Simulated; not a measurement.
The slice is one period of a {100} plane through atoms; its size isn't given.

Level of theory: PBEsol (plane waves to 420 eV, PAW, scalar-relativistic). These are valence fields of a PAW run, semicore shells included where kept as valence: close to a nucleus they are smooth pseudo fields.

```
|999977664444333322222222222222222233334444667799|
|887766554433333322222222222222222233333344556677|
|666655444433332222222222222222222222333344445566|
|554444443333222222222222222222222222223333444444|
|444433333322222222111111111111112222222233333344|
|333333332222222211111111111111111122222222333333|
|333333222222221111111111111111111111222222223333|
|222222222222111111000000000000001111112222222222|
|222222222211111100000000000000000011111122222222|
|222222222211111100000000000000000011111122222222|
|222222222211111100000000000000000011111122222222|
|222222222211111100000000000000000011111122222222|
|222222222211111100000000000000000011111122222222|
|222222222211111100000000000000000011111122222222|
|222222222211111100000000000000000011111122222222|
|222222222222111111000000000000001111112222222222|
|333333222222221111111111111111111111222222223333|
|333333332222222211111111111111111122222222333333|
|444433333322222222111111111111112222222233333344|
|554444443333222222222222222222222222223333444444|
|666655444433332222222222222222222222333344445566|
|887766554433333322222222222222222233333344556677|
|999977664444333322222222222222222233334444667799|
|999988665544333322222222222222222233334455668899|
```
Scale: ten equal steps from -1.81 (start of '0') to 1.72 (end of '9'), in the order '0123456789'. Values: log₁₀ of the valence density in e/Å³. The map has 24 points along u (two characters each, u = 0 at the left) and 24 along v (v = 0 in the bottom row). The scale is logarithmic, as a density can span decades between atoms and voids.

```
|xxx2456899998999986542xx|
|xx134568998888899865431x|
|123455688777777788655432|
|444555666665556666655544|
|555556654444444445665555|
|666666543222222234566666|
|888865422111111122456888|
|999864321000000012346899|
|999764210000000001246799|
|998764210000000001246789|
|998754210000000001245789|
|988754210000000001245788|
|998754210000000001245789|
|998764210000000001246789|
|999764210000000001246799|
|999864321000000012346899|
|888865422111111122456888|
|666666543222222234566666|
|555556654444444445665555|
|444555666665556666655544|
|123455688777777788655432|
|xx134568998888899865431x|
|xxx2456899998999986542xx|
|xxx1456899999999986541xx|
```
Scale: ten equal steps from 0.01 (start of '0') to 0.52 (end of '9'), in the order '0123456789'. Values: electron localisation function (ELF). The map has 24 points along u (one character each, u = 0 at the left) and 24 along v (v = 0 in the bottom row). Points within 0.5 Å of a nucleus are blanked (x), as the pseudised field means little there.

Q: Which relaxed crystal do these maps come from?
(A) hypothetical VN (zinc blende)
(B) GaSb (zinc blende)
(C) BP (zinc blende)
(D) InP (zinc blende)

A: B, GaSb (zinc blende). Atoms on the slice: Ga at (0.00, 0.00)

All were relaxed with their symmetry unable to fall. At this level the bands of GaSb touch or barely overlap; measurements give the solid a gap. Spin-orbit coupling is left out. VN was first relaxed with spin polarisation from a moment on V, which didn't survive; its final run is without spin polarisation. VN was placed on the zincblende prototype; in this space group it isn't among the measured cells at hand, so it is a hypothetical phase, unless it forms under other conditions; the measured ambient cells at hand have space group No. 225.
